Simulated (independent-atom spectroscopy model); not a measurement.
Calculated by the mixture rule from the Elam, Ravel and Sieber tables (narrow beam). Densities come from database cells, mostly DFT-relaxed, and some compounds are hypothetical. Photon energy 300 keV.

Task: Order these materials by μ/ρ (cm²/g), smallest first.
A. Ca₂As₂O₇ (3.558 g/cm³)
B. NdCu₆ (8.619 g/cm³)
C. ReF₇ (4.946 g/cm³)
D. TlSO₃F (4.63 g/cm³)
E. Cs₂MnS₂ (3.811 g/cm³)

Result: A (0.1116), B (0.1410), E (0.1620), C (0.2371), D (0.2990).
